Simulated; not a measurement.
MgTl (CsCl type, Pm-3m) under volume change, DFT-PBE with PAW potentials, scaled uniformly.

| V (Å³/atom) | E − E(relaxed) (meV/atom) | P (GPa) |
|---|---|---|
| 22.946 | 25.6 | 3.95 |
| 23.702 | (withheld) | (withheld) |
| 24.459 | 2.5 | 1.09 |
| 25.215 | 0.0 | 0.00 |
| 25.972 | 2.2 | -0.91 |
| 26.728 | (withheld) | (withheld) |
| 27.485 | 17.6 | -2.27 |

Problem. Fill in the missing entries.

Solution. 
- 26.728, E − E(relaxed) (meV/atom): 8.3
- 26.728, P (GPa): -1.66
- 23.702, E − E(relaxed) (meV/atom): 10.7
- 23.702, P (GPa): 2.40

Problem. What does a third-order Birch–Murnaghan fit give for V₀, B₀ and B′?

Solution. V₀ = 25.22 Å³/atom, B₀ = 32.9 GPa, B′ = 5.1.

The first step of the workflow began from a Materials Project structure, measured or hypothetical; the Crystallography Open Database files this formula in space group No. 221, but the cells were not matched. Its standing as an ambient phase is unchecked. The cell was relaxed with PBE under the symmetry of its start; of distortions, only those at the zone centre were tested. Scalar-relativistic: spin–orbit coupling is off unless named, which matters more the heavier the elements.

Potentials: the later of the program's two PAW sets.
